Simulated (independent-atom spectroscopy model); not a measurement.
# Angle-resolved photoemission from 3.7 nm PbS on SiC

Model calculation of the angle-resolved photoelectron peak ratio of a uniform film on a substrate, with effective attenuation lengths from TPP-2M inelastic mean free paths (nominal band gaps) corrected for elastic scattering by the single-scattering albedo, Dirac-Hartree-Slater cross sections, magic-angle geometry in the dipole approximation. Angles are from the surface normal. Film PbS (7.33 g/cm³) on SiC (3.21 g/cm³), photon energy 1253.6 eV, peaks Pb 4f7/2 (film) and C 1s (substrate).

Attenuation lengths: 1.90 nm for the film peak in the film, 1.70 nm for the substrate peak in the film and 1.93 nm in the substrate.

The ratio is R = R∞·[1 − exp(−d/(L_f cos θ))]/exp(−d/(L_s cos θ)), with L_f and L_s the first two lengths and R∞ = 4.833 the ratio of the bulk signals, which holds the third.

```tsv
emission angle (°)	film/substrate ratio
0	36.5
10	37.9
20	42.7
30	53.2
40	76.1
45	98.0
50	136
55	207
```
